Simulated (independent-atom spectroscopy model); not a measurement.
# X-ray reflectivity of TiSi₂ / SiO₂

Model calculation of the specular X-ray reflectivity by Parratt recursion with Névot-Croce roughness and Henke factors; no beam divergence or background; θ is the grazing angle of incidence, not 2θ. Photon energy 8047.8 eV; layers from the top.

| layer | density (g/cm³) | thickness (nm) | roughness of its top (nm) |
| --- | --- | --- | --- |
| TiSi₂ | 3.67 | 4.57 | 0.84 |
| SiO₂ | 2.2 | substrate | 0.92 |

(θ (°), log₁₀ R): (0.100, -0.02), (0.150, -0.03), (0.200, -0.06), (0.250, -0.68), (0.300, -1.03), (0.350, -1.29), (0.400, -1.52), (0.450, -1.74), (0.500, -1.95), (0.550, -2.16), (0.600, -2.38), (0.650, -2.61), (0.700, -2.85), (0.750, -3.10), (0.800, -3.36), (0.850, -3.64), (0.900, -3.91), (0.950, -4.17), (1.000, -4.37), (1.050, -4.50), (1.100, -4.57), (1.150, -4.61), (1.200, -4.66), (1.250, -4.72), (1.300, -4.79), (1.350, -4.89), (1.400, -5.01), (1.450, -5.14), (1.500, -5.30), (1.550, -5.47), (1.600, -5.65), (1.650, -5.86), (1.700, -6.07), (1.750, -6.30), (1.800, -6.54), (1.850, -6.76), (1.900, -6.98), (1.950, -7.16), (2.000, -7.31), (2.050, -7.44), (2.100, -7.55), (2.150, -7.66), (2.200, -7.78), (2.250, -7.91), (2.300, -8.05), (2.350, -8.21), (2.400, -8.38), (2.450, -8.57), (2.500, -8.77), (2.550, -8.98)

The reflectivity stays below one half from 0.25° on. Away from its ends the grid shows no minima deeper than 0.02 in log₁₀ R, and log₁₀ R is -9.0 at 2.55°.
